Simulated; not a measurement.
Molecular dynamics on a 1×1×1 supercell (4 atoms) of CuLaS₂ (ordering on rocksalt), relaxed with r2SCAN. Forces come from PBE: a Langevin thermostat at fixed volume, 1700 K, steps of 2 fs. Spin polarisation is off, nuclei are classical, and the run is far too short for thermal averages. The structure comes from a prototype and may be hypothetical.

```yaml
crystal:
  lattice:
    - [2.0659896073, 1.1927996559, 5.7030646401]
    - [-2.0659896073, 1.1927996559, 5.7030646401]
    - [0.0, -2.3855993118, 5.7030646401]
  atoms:
    - { symbol: Cu, position: [1.0, 0.0, 0.0] }
    - { symbol: La, position: [0.5, 0.5, 0.5] }
    - { symbol: S, position: [0.2596595099, 0.2596595099, 0.2596595099] }
    - { symbol: S, position: [0.7403404901, 0.7403404901, 0.7403404901] }
kpoints:
  mp_grid: { grid: [4, 4, 4] }
hamiltonian:
  xc: pbe
scf:
  occupations: { method: fermi_dirac, width: 0.146 }
md:
  ensemble: nvt_langevin
  temperature: 1700
  timestep: 2.0
  n_steps: 40
  initial_velocities: maxwell_boltzmann
  seed: 835
```

Command: `dft run input.yaml --threads 4 --pin off --max-ram 3686MiB --backend cpu --events-out ev --progress --plain --runs-dir out`. Wall time 73 s on 4 threads of Arm Neoverse V1, on a shared host, load about 0.8 per core; peak host memory 0.45 GiB.

| step | t (fs) | T (K) | free energy F from step 0 (meV/atom) | kinetic energy (meV/atom) | largest force (eV/Å) |
| --- | --- | --- | --- | --- | --- |
| 0 | 0 | 1275 | 0.0 | 164.8 | 0.04 |
| 1 | 2 | 1208 | 0.7 | 156.2 | 0.15 |
| 2 | 4 | 1213 | 2.3 | 156.8 | 0.28 |
| 3 | 6 | 1259 | 5.3 | 162.8 | 0.42 |
| 4 | 8 | 1520 | 10.0 | 196.5 | 0.59 |
| 5 | 10 | 1592 | 16.5 | 205.8 | 0.76 |
| 6 | 12 | 1743 | 24.8 | 225.3 | 0.94 |
| 7 | 14 | 1501 | 35.3 | 194.0 | 1.12 |
| 8 | 16 | 1627 | 46.4 | 210.3 | 1.29 |
| 9 | 18 | 1649 | 57.7 | 213.2 | 1.45 |
| 10 | 20 | 1267 | 68.2 | 163.8 | 1.57 |
| 11 | 22 | 1462 | 78.2 | 189.0 | 1.69 |
| 12 | 24 | 1516 | 90.4 | 196.0 | 1.82 |
| 13 | 26 | 1111 | 103.0 | 143.7 | 1.95 |
| 14 | 28 | 1040 | 114.4 | 134.5 | 2.06 |
| 15 | 30 | 837 | 123.6 | 108.3 | 2.16 |
| 16 | 32 | 908 | 129.1 | 117.3 | 2.23 |
| 17 | 34 | 926 | 132.4 | 119.7 | 2.30 |
| 18 | 36 | 670 | 132.9 | 86.6 | 2.36 |
| 19 | 38 | 832 | 128.9 | 107.6 | 2.38 |
| 20 | 40 | 780 | 122.3 | 100.8 | 2.38 |
| 21 | 42 | 673 | 115.1 | 87.0 | 2.35 |
| 22 | 44 | 1143 | 106.3 | 147.7 | 2.30 |
| 23 | 46 | 1415 | 94.6 | 183.0 | 2.22 |
| 24 | 48 | 1305 | 82.2 | 168.7 | 2.12 |
| 25 | 50 | 1217 | 70.5 | 157.3 | 2.02 |
| 26 | 52 | 1191 | 59.5 | 154.0 | 1.92 |
| 27 | 54 | 1486 | 48.1 | 192.0 | 1.83 |
| 28 | 56 | 1563 | 36.0 | 202.0 | 1.72 |
| 29 | 58 | 1757 | 24.3 | 227.1 | 1.60 |
| 30 | 60 | 2031 | 13.4 | 262.5 | 1.49 |
| 31 | 62 | 2014 | 6.0 | 260.3 | 1.39 |
| 32 | 64 | 2372 | 3.1 | 306.7 | 1.32 |
| 33 | 66 | 2064 | 3.6 | 266.8 | 1.25 |
| 34 | 68 | 2081 | 7.5 | 268.9 | 1.26 |
| 35 | 70 | 2264 | 14.1 | 292.7 | 1.53 |
| 36 | 72 | 2161 | 24.1 | 279.3 | 1.82 |
| 37 | 74 | 1577 | 36.8 | 203.8 | 2.09 |
| 38 | 76 | 1210 | 50.5 | 156.4 | 2.28 |
| 39 | 78 | 1180 | 65.5 | 152.5 | 2.43 |
| 40 | 80 | 1161 | 81.2 | 150.1 | 2.55 |

The temperature starts at 1275 K, is lowest at step 18 (670 K, 36 fs) and ends at 1161 K. The atoms start on their lattice sites with kinetic energy alone, so much of it first passes into potential energy. The first value is 3/4 of the setting, since velocities are drawn without the motion of the centre of mass and T is counted over all atoms. By the last step the atoms have moved 0.40 Å in the root mean square, the drift of the whole cell taken out, 0.66 Å at most.

Positions (Å) and forces (eV/Å) at step 40:
```
Cu   2.636   1.403   5.369    -1.878   0.853  -0.054
La  -0.085  -0.015   8.532    -0.386  -0.395  -0.394
S   -0.249   0.028   4.447     1.320  -1.841  -1.168
S   -0.258  -0.232  12.610     0.945   1.382   1.616
```
